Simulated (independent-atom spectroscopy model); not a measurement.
**Angle-resolved photoemission from 1.7 nm ZrN on MgO**

Simulated: angle-resolved photoelectron peak ratio of a uniform film on a substrate, with effective attenuation lengths from TPP-2M inelastic mean free paths (nominal band gaps) corrected for elastic scattering by the single-scattering albedo, Dirac-Hartree-Slater cross sections, magic-angle geometry in the dipole approximation. Angles are from the surface normal. Film ZrN (7.05 g/cm³) on MgO (3.58 g/cm³), photon energy 9251.7 eV, peaks Zr 2s (film) and Mg 1s (substrate).

Attenuation lengths: 7.71 nm for the film peak in the film, 8.95 nm for the substrate peak in the film and 12.8 nm in the substrate.

The ratio is R = R∞·[1 − exp(−d/(L_f cos θ))]/exp(−d/(L_s cos θ)), with L_f and L_s the first two lengths and R∞ = 2.104 the ratio of the bulk signals, which holds the third.

| emission angle (°) | film/substrate ratio |
| --- | --- |
| 0 | 0.503 |
| 10 | 0.512 |
| 20 | 0.539 |
| 30 | 0.589 |
| 40 | 0.674 |
| 45 | 0.737 |
| 50 | 0.821 |
| 55 | 0.935 |
